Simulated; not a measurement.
Values for one crystal, relaxed and computed with r²SCAN+D4 (plane waves, PAW); other levels are named.

| Property | Value |
|---|---|
| Volume per atom | 20.80 Å³ |
| Band gap | 1.03 eV (indirect) |
| Valence-band maximum | at Γ |
| Debye temperature from the elastic constants | 264 K |
| Static dielectric constant ε0 (ions relaxed, cell fixed) | 16.3 (xx = yy), 6.61 (zz) |
| Formation energy from the elements (no fitted shifts) | -0.76 eV/atom |
| Zone-centre stability | no imaginary mode at Γ |

Which of these materials gives this?
(A) TiS2, CdI2 type
(B) GeSe, Pnma (Ge on 4c, Se on 4c)
(C) MoSe2, P6_3/mmc (Mo on 2d, Se on 4f)
(D) GaS, P6_3/mmc (Ga on 4f, S on 4f)

C, MoSe2, P6_3/mmc (Mo on 2d, Se on 4f)

The r²SCAN+D4 relaxation kept the symmetry of its start. The run is not spin-polarised. The references are the lowest solids computed at this level, not always the standard phases. Scalar-relativistic: spin–orbit coupling is off unless named, which matters more the heavier the elements.

Potentials: the later of the program's two PAW sets.
